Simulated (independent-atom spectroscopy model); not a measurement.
**X-ray reflectivity of GaN / Si**

Simulated: specular X-ray reflectivity by Parratt recursion with Névot-Croce roughness and Henke factors; no beam divergence or background; θ is the grazing angle of incidence, not 2θ. Photon energy 10000 eV; layers from the top.

```csv
layer,density (g/cm³),thickness (nm),roughness of its top (nm)
GaN,6.07,5.09,0.88
Si,2.33,substrate,0.24
```

(θ (°), log₁₀ R): (0.100, -0.01), (0.150, -0.01), (0.200, -0.30), (0.250, -0.62), (0.300, -0.88), (0.350, -1.14), (0.400, -1.40), (0.450, -1.68), (0.500, -1.99), (0.550, -2.33), (0.600, -2.73), (0.650, -3.25), (0.700, -4.05), (0.750, -6.31), (0.800, -4.26), (0.850, -3.88), (0.900, -3.73), (0.950, -3.70), (1.000, -3.73), (1.050, -3.82), (1.100, -3.94), (1.150, -4.10), (1.200, -4.29), (1.250, -4.50), (1.300, -4.71), (1.350, -4.88), (1.400, -4.98), (1.450, -5.02), (1.500, -5.02), (1.550, -5.03), (1.600, -5.05), (1.650, -5.09), (1.700, -5.14), (1.750, -5.21), (1.800, -5.28), (1.850, -5.36), (1.900, -5.44), (1.950, -5.51), (2.000, -5.58), (2.050, -5.64)

The reflectivity stays below one half from 0.2° on. Away from its ends the grid shows 1 minimum deeper than 0.02 in log₁₀ R, and log₁₀ R is -5.6 at 2.05°.
